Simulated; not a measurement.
CdTe (zinc blende, F-43m) under volume change, plane-wave PAW r²SCAN, scaled uniformly.

| V (Å³/atom) | E − E(relaxed) (meV/atom) | P (GPa) | gap on the k-mesh (eV) |
|---|---|---|---|
| 32.080 | 42.9 | 4.73 | 1.47 |
| 33.137 | 17.9 | 2.88 | 1.37 |
| 34.195 | [?] | [?] | [?] |
| 35.252 | 0.0 | 0.00 | 1.16 |
| 36.310 | 3.8 | -1.11 | 1.07 |
| 37.368 | [?] | [?] | [?] |
| 38.425 | 30.5 | -2.84 | 0.89 |

Some entries are withheld; supply them.


- 37.368, E − E(relaxed) (meV/atom): 14.3
- 37.368, P (GPa): -2.05
- 37.368, gap on the k-mesh (eV): 0.98
- 34.195, E − E(relaxed) (meV/atom): 4.2
- 34.195, P (GPa): 1.32
- 34.195, gap on the k-mesh (eV): 1.26

What does a third-order Birch–Murnaghan fit give for V₀, B₀ and B′?

V₀ = 35.25 Å³/atom, B₀ = 40.3 GPa, B′ = 4.6.

How does the gap respond to pressure near equilibrium?

dE_g/d ln V ≈ -3.2 eV, so dE_g/dP = −(dE_g/d ln V)/B₀ ≈ 79 meV/GPa (for the gap sampled on this mesh).

The cell was relaxed with r²SCAN under the symmetry of its start. Scalar-relativistic: spin–orbit coupling is off unless named, which matters more the heavier the elements.

Potentials: the later of the program's two PAW sets.
